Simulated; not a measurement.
## GdP5

Method: PBE, scalar-relativistic; collinear spin; PAW, 420 eV, Γ-centred 6×4×6 mesh, 0.05 eV Gaussian smearing; PAW files: the program's generated set soft_2.

```
CELL_PARAMETERS angstrom
4.97419 0.00000 0.00921
0.00000 9.49724 0.00000
-1.17077 0.00000 5.27057
ATOMIC_POSITIONS crystal
Gd 0.00787 0.25000 0.34995
Gd 0.99213 0.75000 0.65005
P 0.27964 0.25000 0.89837
P 0.72036 0.75000 0.10163
P 0.38322 0.59209 0.04398
P 0.61678 0.09209 0.95602
P 0.61678 0.40791 0.95602
P 0.38322 0.90791 0.04398
P 0.28749 0.53016 0.40368
P 0.71251 0.03016 0.59632
P 0.71251 0.46984 0.59632
P 0.28749 0.96984 0.40368
```

The chain of runs began from a cell as deposited in COD, expanded in volume.

Magnetic state: ferromagnetic, site spin moments Gd 6.95 μB.

The cell is relaxed to zero pressure at this level.

The cell has space group P2_1/m (read at 0.01 Å). In it the stress is 0.00, 0.01, -0.01, 0.00, 0.00, 0.00 GPa and the largest force component 0.006 eV/Å. Each change below starts from this cell, without further relaxation. Stress is in GPa, positive in compression, in the order xx, yy, zz, yz, xz, xy; energies are counted from the cell above.

**Question.** One atom was moved along a Cartesian axis, and these forces appeared. Which atom, and about how far?
| atom | Fx (eV/Å) | Fy | Fz |
| --- | --- | --- | --- |
| Gd1 | 0.015 | 0.062 | 0.029 |
| Gd2 | 0.059 | 0.073 | 0.114 |
| P3 | 0.006 | 0.117 | -0.020 |
| P4 | -0.409 | 0.562 | -0.149 |
| P5 | -0.032 | 0.166 | -0.024 |
| P6 | 1.266 | 1.678 | -0.253 |
| P7 | 0.034 | 0.121 | 0.037 |
| P8 | -0.769 | -3.055 | -0.051 |
| P9 | -0.016 | -0.004 | -0.016 |
| P10 | -0.024 | -0.039 | 0.049 |
| P11 | 0.004 | 0.001 | -0.008 |
| P12 | -0.134 | 0.319 | 0.294 |

**Answer.** Atom 8 (P) is moved by 0.20 Å along y; the energy changes by 297.6 meV per cell.

**Question.** One atom was moved along a Cartesian axis, and these forces appeared. Which atom, and about how far?
```tsv
atom	Fx (eV/Å)	Fy	Fz
Gd1	-0.007	0.009	-0.015
Gd2	-0.002	0.006	-0.002
P3	0.060	0.073	0.019
P4	0.001	0.010	0.000
P5	-0.086	0.127	0.007
P6	0.007	0.019	0.008
P7	0.016	-0.287	0.021
P8	-0.006	0.012	-0.009
P9	0.002	-0.007	-0.008
P10	0.000	-0.004	0.004
P11	0.014	0.038	-0.025
P12	0.001	0.004	-0.002
```

**Answer.** Atom 7 (P) is moved by 0.02 Å along y; the energy changes by 2.9 meV per cell.

**Question.** What stress follows from an engineering strain of -2 % in xy, atoms carried along?

**Answer.** 0.05, 0.08, 0.01, -0.06, 0.00, 1.54 GPa; the energy changes by 23.9 meV per cell.
```tsv
atom	Fx (eV/Å)	Fy	Fz
Gd1	0.005	0.026	-0.002
Gd2	-0.005	-0.026	0.002
P3	-0.018	-0.275	-0.002
P4	0.018	0.275	0.002
P5	-0.024	-0.235	-0.124
P6	0.007	0.237	-0.114
P7	0.024	0.235	0.124
P8	-0.007	-0.237	0.114
P9	0.044	-0.011	0.096
P10	0.041	0.005	0.103
P11	-0.044	0.011	-0.096
P12	-0.041	-0.005	-0.103
```
The change of the stress over the strain gives a clamped-atom stiffness of about 77 GPa for this component.
In a harmonic crystal the energy would rise by V(½Cε² − σ₀ε), with σ₀ the stress of the unstrained cell, = 23.9 meV, which matches.

**Question.** A single strain component, atoms carried along, gave the stress 0.93, 0.58, 3.78, 0.00, -0.59, 0.00. Which component, and about how large?

**Answer.** An engineering strain of -2 % in zz; the energy changes by 57.1 meV per cell.

**Question.** All atoms and the cell are disturbed at random:
```xyz
12
Lattice="4.9779 -0.0442 -0.0177 -0.0846 9.4061 0.0440 -1.2001 0.0348 5.2817" Properties=species:S:1:pos:R:3 pbc="T T T"
Gd   -0.4600    2.4055    1.8217
Gd    4.0666    6.9900    3.5402
P     0.3805    2.5443    4.6655
P     3.3368    7.0490    0.6132
P     1.8016    5.4796    0.3467
P     1.9796    0.8894    5.0153
P     2.0073    4.0731    5.0645
P     1.8184    8.6231    0.2850
P     0.8604    4.9485    2.1188
P     2.8034    0.1705    3.0944
P     2.7739    4.1649    3.2054
P     0.7906    9.0426    2.0774
```
Give the energy change, the stress and the forces.

**Answer.** 1126.6 meV per cell; stress 0.59, 2.01, 3.69, -0.62, -2.56, 0.99 GPa. The gap on the mesh goes from 0.02 eV (close to the smearing width) to 0.16 eV.
```
atom  Fx (eV/Å)      Fy      Fz
 Gd1      0.503  -0.574  -0.095
 Gd2      0.100  -0.163  -0.364
  P3      0.177  -0.920   0.840
  P4      0.364   0.114   0.160
  P5     -0.419   2.008  -1.198
  P6     -0.110   0.975  -0.674
  P7     -0.499  -2.550   1.783
  P8     -0.572  -1.067  -0.888
  P9      0.295  -0.570   1.404
 P10     -0.337   0.255   0.320
 P11      0.427   1.831  -2.285
 P12      0.070   0.661   0.997
```

Semilocal functionals without a U place occupied f levels too high and empty ones too low, so gaps that touch them come out too small. These numbers lack spin–orbit coupling. The run wasn't fully tested for a lower electronic state. Site moments are of spin, integrated over atomic spheres. 

Cost: 6 timed runs behind this (inputs of 12 atoms) took 27 to 93 s of wall time each (median 45 s), on 4 threads of Intel Xeon Platinum 8488C (Sapphire Rapids). Launch command: `dft run input.yaml --threads 4 --pin off --max-ram 8192MiB --backend cpu --events-out ev --progress --plain --runs-dir out`. The hosts were shared, and the program was a development build.
